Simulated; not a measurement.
In DFT-HSE06 with PAW potentials, CuI in the wurtzite structure (P6_3mc) relaxes to a = 4.300 Å, c = 7.070 Å. Cu has 4 nearest neighbours from 2.64 Å (tetrahedral); I has 4 nearest neighbours from 2.64 Å (tetrahedral).

The Kohn–Sham gap is 2.64 eV (direct). The valence maximum lies at Γ and the conduction minimum at Γ.

An equation-of-state fit gives a bulk modulus of 364 kbar. Bader charges are Cu +0.38, I -0.38 e.

A made-up cell: these elements were put on the sites of a structure type; the Crystallography Open Database files this formula in space group No. 186, but the cells were not matched. It is not the phase usual at ambient conditions (space group No. 216). Symmetry was held in the HSE06 relaxation; its stability against distortions is not shown here. The run is not spin-polarised. The hybrid was solved on a coarse mesh, the path and, where they were found, the r²SCAN edge points; its band edges are the extreme levels among these. Scalar-relativistic: spin–orbit coupling is off unless named, which matters more the heavier the elements.

Potentials: the later of the program's two PAW sets.
